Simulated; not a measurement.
Crystals of one structure type (rock salt), relaxed and computed with r²SCAN in a plane-wave PAW code.

| crystal | a (Å) | ΔH_f (eV/atom) | B₀ by P(V) fit (GPa) | spin order and moments (μB) |
|---|---|---|---|---|
| MnGe | 5.102 | 0.04 | 79.1 | ferromagnetic; net 1.58 per atom; largest site about 3.7 |
| GeMo | 5.112 | 0.48 | 169 | not spin-polarised |
| GePd | … | … | … | not spin-polarised |
| GeW | 5.122 | 0.94 | 185 | not spin-polarised |

**Question.** Some entries are withheld; supply them.

**Answer.** 
- GePd, a (Å): 5.166
- GePd, ΔH_f (eV/atom): -0.06
- GePd, B₀ by P(V) fit (GPa): 120

Spin orders computed, not proven ground states: MnGe, rock salt ferromagnetic. Constructed cells (a structure type filled with these elements, in neither database checked): MnGe, rock salt; GeMo, rock salt; GePd, rock salt; GeW, rock salt. Unstable at this level: GeMo, rock salt; GePd, rock salt; GeW, rock salt. All cells were relaxed under the symmetry of their starts (and spin orders); stability against distortions was not tested throughout. Rows with no word on spin ran without spin polarisation. Spin–orbit coupling is left out wherever it is not named.

Potentials: the later of the program's two PAW sets.

Formation energies count from the lowest solids of the elements computed at the same level, not from gases.

The manganese reference at this level is an antiferromagnetic Cmcm phase, not α-Mn (plain r²SCAN puts it about 0.13 eV/atom below the α-Mn state found).
